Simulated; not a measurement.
Input:

Input:
```yaml
crystal:
  lattice:
    - [3.78359, 0.0, 0.0]
    - [0.0, 3.78359, 0.0]
    - [0.0, 0.0, 3.78359]
  atoms:
    - { symbol: Mg, position: [0.0, 0.0, 0.0] }
    - { symbol: Ni, position: [0.0, 0.5, 0.5] }
    - { symbol: Ni, position: [0.5, 0.0, 0.5] }
    - { symbol: Ni, position: [0.5, 0.5, 0.0] }
    - { symbol: C, position: [0.5, 0.5, 0.5] }
kpoints:
  mp_grid: { grid: [11, 11, 11] }
  band_path:
    path:
      - [[0.0, 0.0, 0.0], [0.0, 0.5, 0.0], [0.5, 0.5, 0.0], [0.0, 0.0, 0.0], [0.5, 0.5, 0.5], [0.0, 0.5, 0.0]]  # Γ-X-M-Γ-R-X
      - [[0.5, 0.5, 0.5], [0.5, 0.5, 0.0]]  # R-M
    npoints: 18
hamiltonian:
  xc: r2scan
  pseudopotentials: { kind: paw }
magnetization: { spin_polarized: true }
scf:
  n_extra_bands: 11
  convergence: { dr2_threshold: 0.0000000001 }
  occupations: { method: gaussian, width: 0.05 }
checkpoint: { write: metal.run }
output:
  forces: true
  stress: true
  eigenvalues: true
  cutoff_correction: 700 eV
  dos:
    e_range: [-15.0, 12.0]
    de: 0.05
    nscf_kmesh: { grid: [16, 16, 16] }
    projected: { site_lists: { cell: [C, Mg, Ni] } }
```

Output (shortened):

```
Pseudopotential: Mg, paw, valence charge 10
Pseudopotential: Ni, paw, valence charge 18
Pseudopotential: C, paw, valence charge 4
Functional definition: r2SCAN
Crystal: 5 atoms, lattice volume = 54.164 Å³
Basis set: ecut = 500 eV, 1357 PW (Γ), exchange–correlation on 120×120×120 points (64 copies of the dense FFT grid, shifted against one another)
Bands: 45, of which v1, the nominal top of the filled ones, is band 34 counted from 1 (33 counted from 0)
Symmetry: 48 space group operations
Space group: Pm-3m (ITA 221), of the structure as read, at distance tolerance 3.8e-5 Å
k-points: 56 of 1331
iter 1 solved again at ethr=1.74e-3 eV; its pass at ethr=3.10e-3 eV (dr2=1.18e0 eV) is discarded
SCF iter   1: F=—  HF=-19707.722235 eV  |F-HF|=—  |Δ(HF+E_count)|=         —  Δρ=3.68e-2 (↑3.13e-2 ↓3.68e-2)  dr2=8.24e-1  dr2_τ=3.40e-2  dr2_m=1.54e-2  M=0.604 μB ∫|m|=0.652 μB  β_m=1.00  ethr=1.74e-3  ⟨swp⟩=4.1  Hψ=31256  notcnv=0
Mixer restart at iter 1: flushing history
preconditioner: auto → Kerker (q_TF=auto, 2.834 Å⁻¹)
spin=Collinear: Kerker preconditioning applied to the charge; magnetization (m = ρ↑ − ρ↓) channel mixes plain (no charge-response kernel on spin).
SCF iter   2: F=—  HF=-19707.460040 eV  |F-HF|=—  |Δ(HF+E_count)|=   2.62e-1  Δρ=2.32e-2 (↑2.29e-2 ↓2.32e-2)  dr2=3.37e-1  dr2_τ=5.34e-3  dr2_m=1.35e-4  M=0.568 μB ∫|m|=0.636 μB  β_m=1.00  ethr=1.21e-3  ⟨swp⟩=4.2  Hψ=12321  notcnv=0  defer=287  κ⁻¹=1.0e0(r=1)
SCF iter   3: F=—  HF=-19709.686091 eV  |F-HF|=—  |Δ(HF+E_count)|=    2.23e0  Δρ=2.09e-2 (↑2.09e-2 ↓1.99e-2)  dr2=3.19e-1  dr2_τ=1.92e-3  dr2_m=4.85e-4  M=0.603 μB ∫|m|=0.660 μB  β_m=1.00  ethr=4.96e-4  ⟨swp⟩=2.4  Hψ=6830  notcnv=0  defer=354  κ⁻¹=4.8e-2(r=2)
SCF iter   4: F=—  HF=-19711.453449 eV  |F-HF|=—  |Δ(HF+E_count)|=    1.77e0  Δρ=1.66e-2 (↑1.66e-2 ↓1.63e-2)  dr2=2.60e-1  dr2_τ=1.82e-3  dr2_m=8.93e-5  M=0.642 μB ∫|m|=0.685 μB  β_m=1.00  ethr=4.69e-4  ⟨swp⟩=3.1  Hψ=7059  notcnv=0  defer=354  κ⁻¹=5.9e-3(r=3)
SCF iter   5: F=—  HF=-19712.613083 eV  |F-HF|=—  |Δ(HF+E_count)|=         —  Δρ=5.71e-2 (↑2.73e-2 ↓5.71e-2)  dr2=4.65e-1  dr2_τ=5.93e-3  dr2_m=8.13e-1  M=1.616 μB ∫|m|=1.739 μB  β_m=1.00  ethr=3.83e-4  ⟨swp⟩=2.6  Hψ=6047  notcnv=0  defer=354
Mixer restart at iter 5: flushing history
SCF iter   6: F=—  HF=-19715.102106 eV  |F-HF|=—  |Δ(HF+E_count)|=    2.49e0  Δρ=8.09e-2 (↑4.06e-2 ↓8.09e-2)  dr2=5.06e0  dr2_τ=5.37e-3  dr2_m=2.26e-1  M=1.076 μB ∫|m|=1.215 μB  β_m=0.90  ethr=7.35e-5  ⟨swp⟩=3.8  Hψ=13021  notcnv=0  defer=342
SCF iter   7: F=—  HF=-19714.348086 eV  |F-HF|=—  |Δ(HF+E_count)|=   7.54e-1  Δρ=1.55e-2 (↑9.11e-3 ↓1.55e-2)  dr2=4.34e-1  dr2_τ=8.67e-3  dr2_m=7.12e-3  M=1.036 μB ∫|m|=1.186 μB  β_m=1.00  ethr=7.35e-5  ⟨swp⟩=4.2  Hψ=13689  notcnv=0  defer=342  κ⁻¹=1.0e0(r=1)
SCF iter   8: F=—  HF=-19714.443772 eV  |F-HF|=—  |Δ(HF+E_count)|=   9.57e-2  Δρ=9.49e-3 (↑6.32e-3 ↓9.49e-3)  dr2=2.37e-1  dr2_τ=1.79e-4  dr2_m=2.14e-3  M=0.984 μB ∫|m|=1.124 μB  β_m=1.00  ethr=7.35e-5  ⟨swp⟩=2.6  Hψ=8758  notcnv=0  defer=330  κ⁻¹=4.5e-3(r=2)
SCF iter  31: F=-19714.490872 eV  HF=-19714.490872 eV  |F-HF|=1.46e-11  |Δ(HF+E_count)|=  8.48e-10  Δρ=1.11e-7 (↑9.77e-8 ↓1.11e-7)  dr2=1.15e-11  dr2_τ=2.05e-13  dr2_m=5.77e-13  M=0.643 μB ∫|m|=0.690 μB  ethr=1.00e-12  ⟨swp⟩=9.7  Hψ=27768  notcnv=0
SCF 1 converged in 31 iterations: F = -19714.490872 eV  dr2 = 1.15e-11
Stability not checked (another_mixer)
NSCF: frozen V_eff on 110 k-points
NSCF: frozen V_eff on 165 k-points
SCF converged after 31 iterations
Magnetization: 0.6434 μB (34.3217 up, 33.6783 down)
Absolute magnetization: 0.6899 μB (∫|ρ↑−ρ↓|, with the PAW one-centre terms)
Spin contamination: 0.0048 ħ² per cell (⟨S²⟩ above its minimum at these occupations)
Per-site moments (μB) at R_I (Å): [(-0.002232730444823576, 1.1036033853197138), (0.1920223470139935, 0.7803654375), (0.19202234701399398, 0.7803654375), (0.1920223470139935, 0.7803654375), (0.05135041706706634, 0.7803654375)]
Free energy (F): -19714.490872 eV
Harris-Foulkes:  -19714.490872 eV  (|F-HF|=1.46e-11)
Internal energy: -19714.482895 eV  (E = F + TS)
E sigma→0 (E₀):  -19714.486883 eV
Entropy (-TS):   -0.007977 eV (-1.595 meV/atom)
Estimated correction to a cutoff of 700 eV: -0.011941 eV
Fermi energy:    14.799667 eV
--- Per-component energies (eV) ---
  E_band       = -1361.972843
  E_kinetic    = 1017.043614
  E_local      = -13149.792595  (includes V_loc(G=0)·N_el)
  E_nonlocal   = 2048.700539
  E_hartree    = 5444.425219
  E_xc         = -312.026598
  E_vxc        = -458.256337  (∫ρ·V_xc dr)
  E_paw        = -5334.644709  (= ΣΔE_a)
  E_vpaw       = -1741.225829  (= ΣTr[D̂ρ^β])
  E_aug_tail   = 0.000744  (compensation charges beyond the density's cutoff)
  E_vtau       = 32.706912  (kinetic-family band-sum trace: ∫τ·v_τ [+ j·A + Jᵃ·Aᵃ] dr)
  E_ewald      = -9427.237921
  E_core_change = -0.951188  (= ΣΔE_core)
  E_smearing   = -0.007977  (= −TS)
  E_closure    =  0.000000  (closes the sum)
  Σ components = -19714.490872   (vs F -19714.490872, Δ=0.00e0)
  [band-id]    e_kinetic+e_local+e_nonlocal+2·e_hartree+e_vxc+e_vpaw+e_augmentation_tail+e_vtau = -1361.972514   (vs E_band -1361.972843, Δ=3.29e-4)
--- Forces (eV/Å), atoms counted from 1 ---
  atom   1  Mg     0.00000000     0.00000000     0.00000000
  atom   2  Ni     0.00000000     0.00000000     0.00000000
  atom   3  Ni     0.00000000     0.00000000     0.00000000
  atom   4  Ni     0.00000000     0.00000000     0.00000000
  atom   5  C      0.00000000     0.00000000     0.00000000
  max |Σ_I F_I| component: 0.0 eV/Å
--- Stress (GPa, compression-positive) ---
       -0.020406       0.000000       0.000000
        0.000000      -0.020406       0.000000
        0.000000       0.000000      -0.020406
  P = ⅓ Tr σ = -0.0204 GPa (-0.204 kbar)
--- Band table (eV; the first three rows and the last of 112) ---
  k-point 0 ↑: bands = ["-92.3632", "-92.3496", "-92.3496", "-63.2357", "-51.7110", "-51.7110", "-51.7110", "-51.0762", "-51.0762", "-51.0762", "-51.0682", "-51.0682", "-51.0682", "-28.3439", "-28.3439", "-28.3439", "0.2323", "8.0730", "11.0532", "11.0532", …
  k-point 1 ↑: bands = ["-92.3630", "-92.3499", "-92.3496", "-63.2357", "-51.7109", "-51.7109", "-51.7108", "-51.0765", "-51.0761", "-51.0761", "-51.0684", "-51.0684", "-51.0682", "-28.3441", "-28.3439", "-28.3439", "0.2865", "8.1042", "10.6449", "10.7769", …
  k-point 2 ↑: bands = ["-92.3623", "-92.3506", "-92.3496", "-63.2357", "-51.7107", "-51.7107", "-51.7103", "-51.0770", "-51.0757", "-51.0757", "-51.0689", "-51.0689", "-51.0683", "-28.3448", "-28.3439", "-28.3439", "0.4394", "8.1389", "9.9481", "10.4969", …
  k-point 55 ↓: bands = ["-92.0432", "-92.0429", "-92.0429", "-63.2355", "-51.4254", "-51.3228", "-51.3228", "-50.8199", "-50.8198", "-50.8198", "-50.7604", "-50.7604", "-50.7603", "-28.3460", "-28.3460", "-28.3460", "2.8190", "7.5093", "7.5093", "7.5317", …
```

Cost: around 2.8 core-minutes (rough) on shared cores.

The first step of the workflow began from a Materials Project structure, measured or hypothetical; the Crystallography Open Database files this formula in space group No. 221, but the cells were not matched. Whether it is the stable phase at ambient conditions was not checked. The r²SCAN relaxation kept the symmetry of its start; whether a distortion lowers the energy is not shown. The run started spin-polarised, from site moments left out of the input above, and ended ferromagnetic, the only order run and not a proven ground state; real MgCNi₃ is a superconductor without magnetic order. The moment is not converged in the k-mesh: 0.64 μB per cell here, 0.52 μB in a 9×9×9 run of the same cell. Other orbital occupations within this spin state were not tried. For itinerant 3d metals, meta-GGAs of the SCAN family and hybrids are commonly reported to give too large moments.

Potentials: the later of the program's two PAW sets.

The program is a plane-wave DFT code.
